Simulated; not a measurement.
Relaxed-ion elastic tensor of AlCo (rock salt, Fm-3m) in GPa (Voigt order), plane-wave PAW PBEsol; density 5.39 g/cm³, 13.24 Å³ per atom.

```
  302   46.1   46.1    0.0    0.0    0.0
 46.1    302   46.1    0.0    0.0    0.0
 46.1   46.1    302    0.0    0.0    0.0
  0.0    0.0    0.0  -87.9    0.0    0.0
  0.0    0.0    0.0    0.0  -87.9    0.0
  0.0    0.0    0.0    0.0    0.0  -87.9
```

Question: Is the crystal mechanically stable?

Answer: No: the smallest eigenvalue of C is -87.9 GPa.

The start of the workflow was typed in or built on a structure type; neither database checked (COD, Materials Project) lists it. Its standing as an ambient phase is unchecked. The PBEsol relaxation kept the symmetry of its start. At this level the phase is mechanically unstable. The workflow began spin-polarised and lost its moments. Its formation energy is positive at this level, so the cell may be metastable or incomplete. As this level gives no gap, shear constants depend on the k-mesh and smearing (Fermi–Dirac, 0.1 eV here). On the denser mesh and wider smearing of the elastic run this cell carries a stress of 0.3 GPa.

Potentials: the earlier of the program's two PAW sets. The files were generated under PBE; for other functionals the program regenerates the frozen cores, and for LDA and PBEsol the local potential too.
